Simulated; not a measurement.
# Settings compared: BaPd₂C₂

input.yaml:

```yaml
crystal:
  lattice:
    - [0.0, 3.917207, 0.0]
    - [3.917207, 0.0, 0.0]
    - [1.958603, 1.958603, -5.628171]
  atoms:
    - { symbol: Pd, position: [0.75, 0.25, 0.5] }
    - { symbol: Pd, position: [0.25, 0.75, 0.5] }
    - { symbol: Ba, position: [0.0, 0.0, 0.0] }
    - { symbol: C, position: [0.319, 0.319, 0.362] }
    - { symbol: C, position: [0.681, 0.681, 0.638] }
  symmetry: { tolerance: 0.0003 }
kpoints:
  mp_grid: { grid: [5, 5, 5], shift: [0, 0, 0] }
magnetization:
  spin_polarized: false
scf:
  occupations: { method: fermi_dirac, width: 0.0593 }
hamiltonian:
  pseudopotentials: { kind: paw }
  xc: r2scan
basis:
  ecutwfc: 500
output:
  forces: true
  stress: true
  eigenvalues: true
  write_density: true
  write_potential: true
  elf: true
  volumetric_format: npy
```

The command:

```bash
dft run input.yaml --threads 1 --pin off --max-ram 2560MiB --backend cpu --events-out ev --progress --plain --runs-dir out
```

Origin of the cell: a known structure type with other elements, at an estimated volume, so it need not be a known compound.

Output of this run (shortened):

```
SCF iter   1: F=—  HF=-20436.381662 eV  Δρ=1.62e-2  dr2=3.18e-1  dr2_τ=1.23e-1
SCF iter   2: F=—  HF=-20436.429658 eV  Δρ=7.70e-3  dr2=6.18e-2  dr2_τ=5.61e-3  defer=7
SCF iter   3: F=—  HF=-20436.423608 eV  Δρ=3.70e-3  dr2=2.77e-2  dr2_τ=7.75e-4  defer=7
SCF iter   4: F=—  HF=-20436.418525 eV  Δρ=1.23e-3  dr2=2.38e-3  dr2_τ=6.31e-5  defer=7
SCF iter   5: F=—  HF=-20436.418434 eV  Δρ=3.98e-4  dr2=1.70e-4  dr2_τ=1.06e-5  defer=7
SCF iter   6: F=—  HF=-20436.418450 eV  Δρ=1.31e-4  dr2=1.73e-5  dr2_τ=1.75e-6  defer=7
SCF iter   7: F=—  HF=-20436.418468 eV  Δρ=3.27e-5  dr2=1.02e-6  dr2_τ=6.29e-8  defer=7
SCF iter   8: F=-20436.418469 eV  HF=-20436.418469 eV  Δρ=9.67e-6  dr2=8.63e-8  dr2_τ=2.12e-9
the search or the solves at the SCF's close seem to have found levels that the self-consistency loop had missed (the run counts 1). By its estimate they hold under 1e-12 electrons; where the […]
SCF 1 converged in 8 iterations: F = -20436.418469 eV  dr2 = 8.63e-8
SCF converged after 8 iterations
Free energy (F): -20436.418469 eV
Harris-Foulkes:  -20436.418469 eV  (|F-HF|=2.80e-8)
Internal energy: -20436.384076 eV  (E = F + TS)
E sigma→0 (E₀):  -20436.401272 eV
Entropy (-TS):   -0.034393 eV (-6.879 meV/atom)
Fermi energy:    13.373983 eV
--- Per-component energies (eV) ---
  E_band       = -563.769291
  E_kinetic    = 1365.856307
  E_local      = -7129.930145  (includes V_loc(G=0)·N_el)
  E_nonlocal   = 541.175085
  E_hartree    = 3045.795468
  E_xc         = -571.219181
  E_vxc        = -742.386624  (∫ρ·V_xc dr)
  E_paw        = -12993.788703  (= ΣΔE_a)
  E_vpaw       = -738.821077  (= ΣTr[D̂ρ^β])
  E_aug_tail   = 0.000223  (compensation charges beyond the density's cutoff)
  E_vtau       = 48.736109  (kinetic-family band-sum trace: ∫τ·v_τ [+ j·A + Jᵃ·Aᵃ] dr)
  E_ewald      = -4693.389826
  E_core_change = -0.883305  (= ΣΔE_core)
  E_smearing   = -0.034393  (= −TS)
  Σ components = -20436.418469   (vs F -20436.418469, Δ=0.00e0)
--- Forces (eV/Å), atoms counted from 1 ---
  atom   1  Pd    -0.000000    -0.000000    -0.000000
  atom   2  Pd     0.000000     0.000000     0.000000
  atom   3  Ba     0.000000     0.000000     0.000000
  atom   4  C      0.000000     0.000000     0.997457
  atom   5  C     -0.000000    -0.000000    -0.997457
  max |Σ_I F_I| component: 5.55e-16 eV/Å
--- Stress (GPa, compression-positive) ---
        3.682335      -0.000000      -0.000000
       -0.000000       3.682335      -0.000000
       -0.000000      -0.000000       0.848134
  P = ⅓ Tr σ = 2.7376 GPa (27.376 kbar)
```

The same input was run again with these changes:

1. `scf.lower_state_search` default → "off"
2. `scf.mixing.algorithm` default → anderson; `scf.mixing.beta` default → 0.5; `scf.occupations.method` fermi_dirac → methfessel_paxton; `scf.occupations.width` 0.0593 → 0.001
3. `basis.ecutrho_ratio` default → 12
4. `kpoints.mp_grid.kspacing` default → 0.3; `scf.max_iter` default → 75

```json
{"run": "base", "end": "converged", "SCF iterations": "8", "P (GPa)": "2.74", "max force component (eV/Å)": "0.997", "moment (μB)": "–", "ΔE(σ→0) (meV/atom)": "0"}
{"run": "1", "end": "converged", "SCF iterations": "8", "P (GPa)": "2.74", "max force component (eV/Å)": "0.997", "moment (μB)": "–", "ΔE(σ→0) (meV/atom)": "0.00"}
{"run": "2", "end": "converged", "SCF iterations": "10", "P (GPa)": "2.70", "max force component (eV/Å)": "1.087", "moment (μB)": "–", "ΔE(σ→0) (meV/atom)": "-0.27"}
{"run": "3", "end": "converged", "SCF iterations": "8", "P (GPa)": "2.74", "max force component (eV/Å)": "0.997", "moment (μB)": "–", "ΔE(σ→0) (meV/atom)": "0.00"}
{"run": "4", "end": "input refused", "SCF iterations": "0", "P (GPa)": "–", "max force component (eV/Å)": "–", "moment (μB)": "–", "ΔE(σ→0) (meV/atom)": "–"}
```

Energies are compared only where functional, datasets, charge and starting cell are the same.

Caveats of the base run: the k mesh is coarse if the cell is a metal.

The base run ran for 4.3 s of wall time on 1 CPU thread(s) of a shared host, from the program's own first density.
